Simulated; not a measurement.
The relaxed structure here is a generated cell of CdSe: the first start was made by placing the elements on the sites of a structure type, and the end was not matched to a known phase here, so it may be hypothetical. Known forms of CdSe include space group No. 186, 216.

A relaxed structure of CdSe. All values below come from r2SCAN (plane waves to 500 eV, PAW, scalar-relativistic).

```cif
data_Cd2Se2
_chemical_formula_sum 'Cd2 Se2'
_space_group_name_H-M_alt 'P 1'
_space_group_IT_number 1
_cell_length_a 4.02057
_cell_length_b 4.02057
_cell_length_c 7.34137
_cell_angle_alpha 90.000
_cell_angle_beta 90.000
_cell_angle_gamma 90.000
loop_
_space_group_symop_operation_xyz
  'x, y, z'
loop_
_atom_site_label
_atom_site_type_symbol
_atom_site_fract_x
_atom_site_fract_y
_atom_site_fract_z
_atom_site_occupancy
Cd1 Cd 0.00000 0.50000 0.00000 1
Cd2 Cd 0.50000 0.00000 0.50000 1
Se1 Se 0.00000 0.00000 0.25000 1
Se2 Se 0.00000 0.00000 0.75000 1
```

Determine the symmetry and give the standard cell with its independent sites.

Space group P4₂/mmc (No. 131); a = b = 4.021 Å, c = 7.341 Å, α = β = γ = 90.00°

```csv
atom,site,symmetry,x,y,z
Cd,2c,mmm.,0.0000,0.5000,0.0000
Se,2e,-4m2,0.0000,0.0000,0.2500
```

Give the shortest distances between elements (the closest pairs, up to four, under 3.6 Å).

Cd–Se 2.72 Å.

```json
{
 "volume_per_atom": "29.67 Å³",
 "band_gap": "no gap (metallic)",
 "Density of states at the Fermi level": "about 0.060 states/eV/atom (0.05 eV Fermi–Dirac broadening, 12×12×7 k-mesh)"
}
```

No spin polarisation in the result.

The run could not lose the symmetry of its start: the end is stationary, and may be a saddle point rather than a minimum.

All atoms sit on sites fixed by symmetry, so only the cell could relax.
